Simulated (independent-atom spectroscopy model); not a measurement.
## X-ray reflectivity of Al / Al₂O₃

Model calculation of the specular X-ray reflectivity by Parratt recursion with Névot-Croce roughness and Henke factors; no beam divergence or background; θ is the grazing angle of incidence, not 2θ. Photon energy 8047.8 eV; layers from the top.

| layer | density (g/cm³) | thickness (nm) | roughness of its top (nm) |
| --- | --- | --- | --- |
| Al | 2.33 | 5.62 | 0.15 |
| Al₂O₃ | 3.95 | substrate | 0.8 |

```csv
θ (°),log₁₀ R
0.1,-0.01
0.15,-0.01
0.2,-0.02
0.25,-0.03
0.3,-0.74
0.35,-1.79
0.4,-2.80
0.45,-3.98
0.5,-3.21
0.55,-2.93
0.6,-2.84
0.65,-2.83
0.7,-2.87
0.75,-2.95
0.8,-3.06
0.85,-3.20
0.9,-3.36
0.95,-3.55
1,-3.76
1.05,-3.99
1.1,-4.22
1.15,-4.40
1.2,-4.50
1.25,-4.50
1.3,-4.46
1.35,-4.43
1.4,-4.42
1.45,-4.43
1.5,-4.46
1.55,-4.51
1.6,-4.58
1.65,-4.66
1.7,-4.75
1.75,-4.84
1.8,-4.93
1.85,-5.01
1.9,-5.08
1.95,-5.13
2,-5.17
2.05,-5.20
2.1,-5.23
2.15,-5.26
2.2,-5.29
2.25,-5.33
2.3,-5.37
2.35,-5.41
2.4,-5.45
2.45,-5.50
2.5,-5.55
2.55,-5.59
```

The reflectivity stays below one half from 0.3° on. Away from its ends the grid shows 2 minima deeper than 0.02 in log₁₀ R, and log₁₀ R is -5.6 at 2.55°.
